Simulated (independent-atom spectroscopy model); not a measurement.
## Ion backscattering of Pr₂Ni₇P₄

Material: Pr₂Ni₇P₄, density 7.406 g/cm³ (from a DFT-relaxed cell). Simulated ion backscattering from a thin film (Rutherford cross sections with L'Ecuyer screening, mean atomic weights, no energy loss or resonances); ideal resolution, and atoms about as light as the ion give no peak.

Conditions: 2 MeV ⁴He ions, scattering angle 150°.

```csv
energy (keV),assignment,relative intensity,kinematic factor,cross section (b/sr)
1231,P,12.7,0.6156,0.325
1550,Ni,78.9,0.7750,1.15
1799,Pr,100.0,0.8994,5.11
```

Problem. How do the shares of the listed intensity compare with the atomic fractions?

Solution. Pr: 52.2 % of the intensity, 15.4 % of the atoms; Ni: 41.2 % of the intensity, 53.8 % of the atoms; P: 6.6 % of the intensity, 30.8 % of the atoms. The Rutherford cross section grows roughly as Z².
